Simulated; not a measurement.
The relaxed structure here is a generated cell of Ru: the first start was made by placing the elements on the sites of a structure type, and the end was not matched to a known phase here, so it may be hypothetical. Known forms of Ru include space group No. 194.

The end point of a relaxation of Ru. Calculation: r2SCAN (plane waves to 500 eV, PAW, scalar-relativistic).

```xyz
8
Lattice="4.8262 0.0000 0.0000 0.0000 4.8262 0.0000 0.0000 0.0000 4.8262" Properties=species:S:1:pos:R:3 pbc="T T T"
Ru     0.7186     0.7186     0.7186
Ru     3.1317     1.6945     4.1076
Ru     4.1076     3.1317     1.6945
Ru     1.6945     4.1076     3.1317
Ru     4.1076     4.1076     4.1076
Ru     1.6945     3.1317     0.7186
Ru     0.7186     1.6945     3.1317
Ru     3.1317     0.7186     1.6945
```

### Question
Determine the symmetry and give the standard cell with its independent sites.

### Answer
Space group Pa-3 (No. 205); a = 4.8262 Å, b = 4.8262 Å, c = 4.8262 Å, α = 90.00°, β = 90.00°, γ = 90.00°

```csv
atom,site,symmetry,x,y,z
Ru,8c,.3.,0.1489,0.1489,0.1489
```

### Question
Give the shortest distances between elements (the closest pairs, up to four, under 3.6 Å).

### Answer
Ru–Ru 2.49 Å.

- Volume per atom = 14.05 Å³
- Band gap = no gap (metallic)
- Density of states at the Fermi level = about 1.1 states/eV/atom (0.05 eV Fermi–Dirac broadening, 10×10×10 k-mesh)

No spin polarisation in the result.

The run could not lower the symmetry of its start; a shaken copy of this end point relaxes with r2SCAN to P2₁/c (No. 14), 0.16 eV/atom lower.
